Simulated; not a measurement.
ThPb$_{3}$: relaxation of cell and atoms

All numbers below come from DFT, PBEsol, PAW with the program's default frozen-core files, scalar-relativistic.

Command: `dft run input.yaml --threads 1 --pin off --max-ram 3072MiB --backend cpu --events-out ev --progress --plain --runs-dir out` The run took 20 s on 1 thread of Arm Neoverse V2 (shared host).

```yaml
crystal:
  lattice:
    - [4.855, 0.0, 0.0]
    - [0.0, 4.855, 0.0]
    - [0.0, 0.0, 4.855]
  atoms:
    - { symbol: Th, position: [0.0, 0.0, 0.0] }
    - { symbol: Pb, position: [0.0, 0.5, 0.5] }
    - { symbol: Pb, position: [0.5, 0.0, 0.5] }
    - { symbol: Pb, position: [0.5, 0.5, 0.0] }
kpoints:
  mp_grid: { grid: [7, 7, 7] }
scf:
  occupations: { method: fermi_dirac, width: 0.05 }
hamiltonian:
  xc: pbesol
  pseudopotentials: { kind: paw }
output:
  forces: true
  stress: true
  efg: { contact_densities: true }
relax:
  f_tol: 0.005
  max_steps: 80
  cell: {}
```

No spin–orbit coupling, which matters for the heavy atoms here.

The geometry is COD entry 2310897, unchecked; take it as a test cell.

The cutoff is 420 eV; energies and pressures of the walk include the program's estimate of the Pulay term. The PAW files were made with PBE; their cores are remade for this functional.

Each frame lists the cell vectors (Å), then Cartesian positions (Å); symmetry keeps all forces zero. Free energies count from the first step, -48322.0614 eV.

The walk took 4 evaluations in all; steps that aren't listed are left out.

Step 1: E = 0.0 meV, P = -0.89 GPa

```
cell 4.8550 0.0000 0.0000 0.0000 4.8550 0.0000 0.0000 0.0000 4.8550
Th    0.0000    0.0000    0.0000
Pb    0.0000    2.4275    2.4275
Pb    2.4275    0.0000    2.4275
Pb    2.4275    2.4275    0.0000
```

Step 2:

```
cell 4.8172 0.0000 0.0000 0.0000 4.8172 0.0000 0.0000 0.0000 4.8172
Th    0.0000    0.0000    0.0000
Pb    0.0000    2.4086    2.4086
Pb    2.4086    0.0000    2.4086
Pb    2.4086    2.4086    0.0000
```

Problem. Give the energy, pressure of step 2.

Solution. E = -2.4 meV, P = 0.67 GPa
```
Th    0.0000    0.0000    0.0000
Pb    0.0000    2.4086    2.4086
Pb    2.4086    0.0000    2.4086
Pb    2.4086    2.4086    0.0000
```

Problem. How does the relaxation end?

Solution. It converges, with a = 4.833 Å, b = 4.833 Å, c = 4.833 Å, α = 90.00°, β = 90.00°, γ = 90.00° (conventional cell, space group Pm-3m). The last solve (on a basis chosen afresh for the final cell, so its energy is not quite comparable) gives E = -4.4 meV, P = -0.02 GPa:
```
cell 4.8333 0.0000 0.0000 0.0000 4.8333 0.0000 0.0000 0.0000 4.8333
Th    0.0000    0.0000    0.0000
Pb    0.0000    2.4167    2.4167
Pb    2.4167    0.0000    2.4167
Pb    2.4167    2.4167    0.0000
```
